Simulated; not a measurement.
# What DFT gives for Sr$_{2}$TaGaO$_{6}$

```
CELL_PARAMETERS angstrom
0.00000 5.55483 0.00000
5.55483 0.00000 0.00000
2.77741 2.77741 -3.93288
ATOMIC_POSITIONS crystal
Sr 0.75000 0.25000 0.50000
Sr 0.25000 0.75000 0.50000
Ga 0.00000 0.00000 0.00000
Ta 0.50000 0.50000 0.00000
O 0.24990 0.24990 0.50020
O 0.75010 0.75010 0.49980
O 0.23270 0.26710 0.00000
O 0.26710 0.76730 0.00000
O 0.76730 0.73290 0.00000
O 0.73290 0.23270 0.00000
```

The numbers come from plane-wave PAW DFT: r2SCAN, no spin polarisation, 500 eV, 6×6×6 Γ-centred k points, fermi-dirac occupations (width 0.0266 eV). Nothing was relaxed.

Band edges: Within 0.7 eV of the edges, the states project mainly on O p (97 %) below the gap and on Ta d (66 %) and O p (21 %) above it.
Charges: Bader charges in e: Sr +1.63, Ta +2.98, Ga +2.05, O -1.38. In the mean Ta gives up most and O takes most.
Stress: The pressure is 2.3 GPa (compression positive), so with the atoms held at these fractions the cell would first expand.
Forces: The largest is on O6 (and as large on other atoms): 0.11 eV/Å, components (0.00, 0.00, 0.11). It makes 0° with the line to a nearest neighbour, Ga3 at 1.97 Å, pointing towards it.
Electronic structure: The gap is 4.60 eV, direct at the points sampled. A semilocal functional usually gives too small a gap.
Contacts: Ga–O at 1.97 Å: least valence density 0.60 e/Å³ and ELF 0.23 there. Ta–O at 1.97 Å: least valence density 0.89 e/Å³ and ELF 0.24 there. Sr–O at 2.69 Å: least valence density 0.17 e/Å³ and ELF 0.07 there, a closed-shell (ionic or weak) contact. Both are smooth PAW fields, read partly inside the augmentation spheres.
Formation energy: -3.05 eV an atom against the elements' usual phases (free molecules for gases, crystals otherwise, with no correction for O₂ or N₂), so it is bound against them; other compounds may still compete. Relaxing would lower it.

Origin: a database entry at a rescaled volume.

Run time: the run behind this (10 atoms in its input) took 2.3 min on one thread (processor not recorded). The program was a development build.
